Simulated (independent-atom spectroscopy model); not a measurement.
# X-ray reflectivity of NiO / Si

Calculated: specular X-ray reflectivity by Parratt recursion with Névot-Croce roughness and Henke factors; no beam divergence or background; θ is the grazing angle of incidence, not 2θ. Photon energy 6930.3 eV; layers from the top.

| layer | density (g/cm³) | thickness (nm) | roughness of its top (nm) |
| --- | --- | --- | --- |
| NiO | 6.11 | 3.99 | 0.15 |
| Si | 2.33 | substrate | 0.29 |

| θ (°) | log₁₀ R |
| --- | --- |
| 0.1 | -0.01 |
| 0.15 | -0.01 |
| 0.2 | -0.02 |
| 0.25 | -0.04 |
| 0.3 | -0.40 |
| 0.35 | -0.61 |
| 0.4 | -0.78 |
| 0.45 | -0.94 |
| 0.5 | -1.08 |
| 0.55 | -1.22 |
| 0.6 | -1.35 |
| 0.65 | -1.49 |
| 0.7 | -1.62 |
| 0.75 | -1.76 |
| 0.8 | -1.90 |
| 0.85 | -2.05 |
| 0.9 | -2.20 |
| 0.95 | -2.36 |
| 1 | -2.53 |
| 1.05 | -2.72 |
| 1.1 | -2.92 |
| 1.15 | -3.15 |
| 1.2 | -3.39 |
| 1.25 | -3.64 |
| 1.3 | -3.86 |
| 1.35 | -3.98 |
| 1.4 | -3.96 |
| 1.45 | -3.87 |
| 1.5 | -3.77 |
| 1.55 | -3.68 |
| 1.6 | -3.62 |
| 1.65 | -3.58 |
| 1.7 | -3.56 |
| 1.75 | -3.55 |
| 1.8 | -3.55 |
| 1.85 | -3.57 |
| 1.9 | -3.60 |
| 1.95 | -3.64 |
| 2 | -3.70 |
| 2.05 | -3.76 |

The reflectivity stays below one half from 0.3° on. Away from its ends the grid shows 1 minimum deeper than 0.02 in log₁₀ R, and log₁₀ R is -3.8 at 2.05°.
